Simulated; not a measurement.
This run works on a generated trial structure, not on a known crystal.

Input and command of a plane-wave DFT calculation:

```yaml
crystal:
  lattice:
    - [3.59070096, 0.0, 0.0]
    - [0.0, 3.59070096, 0.0]
    - [0.0, 0.0, 8.51327005]
  atoms:
    - { symbol: Cd, position: [0.5, 0.0, 0.76069111] }
    - { symbol: Cd, position: [0.0, 0.5, 0.23930889] }
    - { symbol: H, position: [0.0, 0.5, 0.63456649] }
    - { symbol: H, position: [0.5, 0.0, 0.36543351] }
    - { symbol: H, position: [0.0, 0.0, 0.0] }
    - { symbol: H, position: [0.5, 0.5, 0.0] }
    - { symbol: O, position: [0.5, 0.5, 0.5] }
    - { symbol: O, position: [0.0, 0.5, 0.87462169] }
    - { symbol: O, position: [0.5, 0.0, 0.12537831] }
    - { symbol: O, position: [0.0, 0.0, 0.5] }
basis:
  ecutwfc: 420
kpoints:
  mp_grid: { grid: [3, 3, 2] }
hamiltonian:
  xc: pbe
scf:
  occupations: { method: gaussian, width: 0.15 }
  lower_state_search: "off"
output:
  forces: true
  stress: true
  eigenvalues: true
relax:
  adjacent_minimum: "off"
  f_tol: 0.08
  max_steps: 16
  cell: { stress_tol: 0.8 }
```

```bash
dft run input.yaml --threads 1 --pin off --max-ram 2560MiB --backend cpu --events-out ev --progress --plain --runs-dir out
```

Processor: Intel(R) Xeon(R) Processor @ 2.50GHz (Skylake/Cascade Lake), 1 thread, on a host shared with other jobs.

Question: How long does it run, and how much memory does it take?

Answer: About 68 s, peak memory 0.39 GiB. 
